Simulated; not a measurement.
An input:

Input:
```yaml
crystal:
  lattice:
    - [0.0, 2.4377314065, 2.4377314065]
    - [2.4377314065, 0.0, 2.4377314065]
    - [2.4377314065, 2.4377314065, 0.0]
  atoms:
    - { symbol: Be, position: [0.0, 0.0, 0.0] }
    - { symbol: Be, position: [0.25, 0.25, 0.25] }
kpoints:
  mp_grid: { grid: [14, 14, 14] }
  band_path:
    path:
      - [[0.0, 0.0, 0.0], [0.5, 0.0, 0.5], [0.625, 0.25, 0.625]]  # Γ-X-U
      - [[0.375, 0.375, 0.75], [0.0, 0.0, 0.0], [0.5, 0.5, 0.5], [0.5, 0.25, 0.75], [0.5, 0.0, 0.5]]  # K-Γ-L-W-X
    npoints: 18
basis: { xc_grid: 2 }
hamiltonian:
  xc: pbesol
  pseudopotentials: { paw: { folder: ./paw }, kind: paw }
scf:
  n_extra_bands: 8
  convergence: { dr2_threshold: 0.0000000001 }
  occupations: { method: gaussian, width: 0.1 }
checkpoint: { write: metal.run }
output:
  forces: true
  stress: true
  eigenvalues: true
  cutoff_correction: 700 eV
  dos:
    e_range: [-15.0, 12.0]
    de: 0.05
    nscf_kmesh: { grid: [22, 22, 22] }
    projected: { site_lists: { cell: [Be] } }
```

Q: How many symmetry operations and irreducible k-points will the run report?

A: 48 operations, 104 of 2744 k-points.

Q: With a cutoff of 420 eV, how many plane waves at Γ?

A: 537.

It took very roughly 6 core-seconds on shared server cores.

Space group Fd-3m (diamond). The start of the workflow was typed in or built on a structure type; neither database checked (COD, Materials Project) lists it. It is not the phase usual at ambient conditions (space group No. 194). The PBEsol relaxation kept the symmetry of its start. At this level the phase is mechanically unstable.

Potentials: the earlier of the program's two PAW sets. The files were generated under PBE; for other functionals the program regenerates the frozen cores, and for LDA and PBEsol the local potential too.

The program is a plane-wave DFT code.
